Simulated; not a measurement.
In the unnamed program at the LDA level (PAW), Ca$_{3}$BiN in the anti-perovskite structure (Pm-3m) relaxes to a = 4.780 Å. Bi has 12 nearest neighbours from 3.38 Å (cuboctahedral); N has 6 nearest neighbours from 2.39 Å (octahedral). Its formation energy from the elements is -1241 meV/atom, with no fitted shifts.

The Kohn–Sham gap is 0.24 eV (direct). The valence maximum lies at Γ and the conduction minimum at Γ.

The bulk modulus is 653 kbar. The relaxed-ion elastic constants in GPa are C11 = 140, C12 = 27.9, C44 = 54.4. The elastic constants imply a Debye temperature near 381 K. Without the LO–TO term the highest mode at Γ lies at 314 cm^-1.

The first step of the workflow began from a Materials Project structure, measured or hypothetical; the Crystallography Open Database files this formula in space group No. 221, but the cells were not matched. Whether it is the stable phase at ambient conditions was not checked. Symmetry was held in the LDA relaxation; whether a distortion lowers the energy is not shown. The references are the lowest solids computed at this level, not always the standard phases (solids in place of the gases). Spin–orbit coupling is left out wherever it is not named.

Potentials: the later of the program's two PAW sets.
